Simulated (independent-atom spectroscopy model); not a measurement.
## Yb₂Zn₁₇: ion backscattering

Material: Yb₂Zn₁₇, density 7.755 g/cm³ (from a DFT-relaxed cell). Simulated ion backscattering from a thin film (Rutherford cross sections with L'Ecuyer screening, mean atomic weights, no energy loss or resonances); ideal resolution, and atoms about as light as the ion give no peak.

Conditions: 2.3 MeV ⁴He ions, scattering angle 120°.

| energy (keV) | assignment | relative intensity | kinematic factor | cross section (b/sr) |
| --- | --- | --- | --- | --- |
| 1914 | Zn | 100.0 | 0.8320 | 1.55 |
| 2146 | Yb | 63.7 | 0.9329 | 8.42 |

**Question.** How do the shares of the listed intensity compare with the atomic fractions?

**Answer.** Zn: 61.1 % of the intensity, 89.5 % of the atoms; Yb: 38.9 % of the intensity, 10.5 % of the atoms. The Rutherford cross section grows roughly as Z².
